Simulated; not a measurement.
LaNiO3:
```yaml
crystal:
  lattice:
    - [2.70393, 1.56111, 4.31647]
    - [-2.70393, 1.56111, 4.31647]
    - [0.00000, -3.12223, 4.31647]
  atoms:
    - { symbol: La, position: [0.25000, 0.25000, 0.25000] }
    - { symbol: La, position: [0.75000, 0.75000, 0.75000] }
    - { symbol: Ni, position: [0.00000, 0.00000, 0.00000] }
    - { symbol: Ni, position: [0.50000, 0.50000, 0.50000] }
    - { symbol: O, position: [0.79792, 0.25000, 0.70208] }
    - { symbol: O, position: [0.20208, 0.75000, 0.29792] }
    - { symbol: O, position: [0.70208, 0.79792, 0.25000] }
    - { symbol: O, position: [0.29792, 0.20208, 0.75000] }
    - { symbol: O, position: [0.25000, 0.70208, 0.79792] }
    - { symbol: O, position: [0.75000, 0.29792, 0.20208] }
```

Relaxed with PBEsol.

Problem. Decompose the optical modes at the zone centre into irreducible representations, and say which are infrared and Raman allowed.

Solution. Point group -3m: Γ_opt = A1g + 2A1u + 3A2g + 3A2u + 4Eg + 5Eu. Infrared: A2u, Eu. Raman: A1g, Eg.

Problem. Assign frequencies (DFPT, plane-wave PAW PBEsol).

Solution. Eg 63, A2g 130, A2u 143, Eu 155, Eg 158, Eu 200, A1g 225, A2u 250, Eu 309, A1u 317, A2g 318, A1u 366, Eu 373, Eg 385, Eg 484, A2u 559, Eu 574, A2g 602 cm⁻¹.

Space group R-3c. The first step of the workflow began from a Materials Project structure, measured or hypothetical; the Crystallography Open Database files this formula in space group No. 167, but the cells were not matched. Whether it is the stable phase at ambient conditions was not checked. The cell was relaxed with PBEsol under the symmetry of its start; its stability against distortions is not shown here. The workflow began spin-polarised and lost its moments. No Hubbard U is applied. The compound may be a true metal, but semilocal functionals without U, or a wrong spin order, can also close a gap. As this level gives no gap, phonon frequencies hold no LO–TO term and depend on the k-mesh and smearing (Fermi–Dirac, 0.1 eV here). Scalar-relativistic: spin–orbit coupling is off unless named, which matters more the heavier the elements.

Potentials: the earlier of the program's two PAW sets. The files were generated under PBE; for other functionals the program regenerates the frozen cores, and for LDA and PBEsol the local potential too.
